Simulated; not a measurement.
Is this NbSnH4 stable against decomposition?

Computed with DFT PBE, scalar-relativistic, plane waves, PAW. Settings: cutoff 420 eV, Γ-centred meshes spaced at most about 0.3 Å⁻¹, and about 0.25 Å⁻¹ or finer for metals (2π included), Gaussian smearing. No spin polarisation.

The zero of energy is the elements' standard structures at the same level (H₂ as a molecule); no fitted shifts are applied. The references include grey tin.

These are static total energies at zero pressure. With hydrogen, zero-point motion can shift formation energies by some tens of meV/atom.

The competitors are the elements and 7 reference phases of this chemical system (from databases or known types: Nb3Sn, Nb3SnH, Nb6Sn5, NbH, NbH2, NbSn2, SnH4), relaxed at the same level; other known phases may be missing.

The candidate was reached from: ordered mixture on the cation sites of aluminium diboride.

```cif
data_structure
_symmetry_space_group_name_H-M 'P6/mmm'
_symmetry_Int_Tables_number 191
_cell_length_a 3.1312
_cell_length_b 3.1312
_cell_length_c 6.5086
_cell_angle_alpha 90.000
_cell_angle_beta 90.000
_cell_angle_gamma 120.000
_cell_volume 55.26
loop_
_atom_site_label
_atom_site_type_symbol
_atom_site_symmetry_multiplicity
_atom_site_Wyckoff_symbol
_atom_site_fract_x
_atom_site_fract_y
_atom_site_fract_z
_atom_site_occupancy
Nb1 Nb 1 a 0.00000 0.00000 0.00000 1
Sn1 Sn 1 b 0.00000 0.00000 0.50000 1
H1 H 4 h 0.33333 0.66667 0.15289 1
```

Question: Where does it stand against these competitors?

Answer: Not stable. Its formation energy is 0.136 eV/atom. The lowest competing mixture at this composition is this:

```tsv
phase	space group	source	share of atoms	ΔE_f (eV/atom)
Sn	-	element	0.1667	0.000
H₂ gas	-	element	0.3333	0.000
NbH2	Fm-3m (No. 225)	COD	0.5000	-0.245
```

The mixture lies at -0.122 eV/atom, and the candidate lies 0.26 eV/atom above it. The candidate matches no cell in the subsets of the Crystallography Open Database and the Materials Project at hand. Such a cell could exist only far from equilibrium.
